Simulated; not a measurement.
# Two states of CaMnO3

```yaml
crystal:
  lattice:
    - [3.89897, 3.89897, 0.00000]
    - [0.00000, 3.89897, 3.89897]
    - [3.89897, 0.00000, 3.89897]
  atoms:
    - { symbol: Ca, position: [0.00000, 0.00000, 0.00000] }
    - { symbol: Ca, position: [0.50000, 0.50000, 0.50000] }
    - { symbol: Mn, position: [0.25000, 0.25000, 0.25000] }
    - { symbol: Mn, position: [0.75000, 0.75000, 0.75000] }
    - { symbol: O, position: [0.00000, 0.50000, 0.00000] }
    - { symbol: O, position: [0.50000, 0.00000, 0.50000] }
    - { symbol: O, position: [0.00000, 0.00000, 0.50000] }
    - { symbol: O, position: [0.50000, 0.50000, 0.00000] }
    - { symbol: O, position: [0.00000, 0.50000, 0.50000] }
    - { symbol: O, position: [0.50000, 0.00000, 0.00000] }
```

Single point with r2SCAN. Cutoff 500 eV, PAW datasets, 5×5×5 Γ-centred k mesh, fermi-dirac filling (width 0.0924 eV).

State A: Mn3 up, Mn4 down (collinear spin). State B: Mn3 up, Mn4 up (collinear spin).

Q: Compare the two self-consistent states.

A: State A is lower by 7.7 meV an atom at zero smearing; in free energy at this smearing B lies +6.3 meV an atom from A. So small a gap isn't resolved on this mesh where a state is a metal.

```
state  free energy (meV/atom)  largest moment in a small sphere (μB)  net moment (μB/cell)  gap on mesh (eV)  pressure (GPa)  largest force (eV/Å)
    A                     0.0                                   2.52                  0.00              0.55           -20.6                  0.00
    B                     6.3                                   2.63                  6.24             metal           -18.9                  0.00
```

Origin: a known structure type with other elements, at an estimated volume, so it need not be a known compound. Caveats: atoms or cell far from equilibrium; semilocal functionals often miss the gap of such magnets.

Timing: of two timed runs behind this (inputs of 10 atoms), the shorter took 49 s of wall time and the longer 59 s, on 2 threads of Arm Neoverse V2. Launch command: `dft run input.yaml --threads 2 --pin off --max-ram 5120MiB --backend cpu --events-out ev --progress --plain --runs-dir out`. The hosts were shared, and the program was a development build.
